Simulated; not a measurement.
Input:

LiTaO3:
```cif
data_Li2O6Ta2
_chemical_formula_sum 'Li2 Ta2 O6'
_space_group_name_H-M_alt 'P 1'
_space_group_IT_number 1
_cell_length_a 5.46428
_cell_length_b 5.46428
_cell_length_c 5.46428
_cell_angle_alpha 56.097
_cell_angle_beta 56.097
_cell_angle_gamma 56.097
loop_
_space_group_symop_operation_xyz
  'x, y, z'
loop_
_atom_site_label
_atom_site_type_symbol
_atom_site_fract_x
_atom_site_fract_y
_atom_site_fract_z
_atom_site_occupancy
Li1 Li 0.28213 0.28213 0.28213 1
Li2 Li 0.78213 0.78213 0.78213 1
Ta1 Ta 0.99905 0.99905 0.99905 1
Ta2 Ta 0.49905 0.49905 0.49905 1
O1 O 0.61726 0.22519 0.86456 1
O2 O 0.22519 0.86456 0.61726 1
O3 O 0.86456 0.61726 0.22519 1
O4 O 0.11726 0.36456 0.72519 1
O5 O 0.72519 0.11726 0.36456 1
O6 O 0.36456 0.72519 0.11726 1
```

This is the PBEsol-relaxed structure.

Q: All from DFT-PBEsol with PAW potentials, unless another level is named. Estimate the Born charges (a third of the trace).

A: Li +1.12, Ta +7.31, O -2.81 e.

Q: Predict the electronic dielectric constant ε∞ (DFPT).

A: 5.06 (xx = yy), 5.18 (zz).

Q: Next, the largest static χ(2) component?

A: 35 pm/V.

Space group R3c. The cell was relaxed with PBEsol under the symmetry of its start. The run is not spin-polarised. Scalar-relativistic: spin–orbit coupling is off unless named, which matters more the heavier the elements.

Potentials: the earlier of the program's two PAW sets. The files were generated under PBE; for other functionals the program regenerates the frozen cores, and for LDA and PBEsol the local potential too.
